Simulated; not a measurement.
Si2Ni (fluorite or antifluorite type), relaxed with LDA (plane waves, PAW): a = b = c = 5.3480 Å, α = β = γ = 90.00°.

| Item | Value |
|---|---|
| ΔH_f (eV/atom) | -0.47 |
| B₀ by P(V) fit (GPa) | 166 |

**Question.** The same phase is relaxed and computed with PBE in the same code. What are the cell and these values now?

**Answer.** a = 5.4446 Å, b = 5.4446 Å, c = 5.4446 Å, α = 90.00°, β = 90.00°, γ = 90.00°.

- ΔH_f (eV/atom) = -0.35
- B₀ by P(V) fit (GPa) = 143

All cells were relaxed under the symmetry of their starts (and spin orders); stability against distortions was not tested throughout. Named crystals with no word on spin ran without spin polarisation.

Potentials: the earlier of the program's two PAW sets. The files were generated under PBE; for other functionals the program regenerates the frozen cores, and for LDA and PBEsol the local potential too.

The program is a plane-wave DFT code.

Formation energies count from the lowest solids of the elements computed at the same level, not from gases.
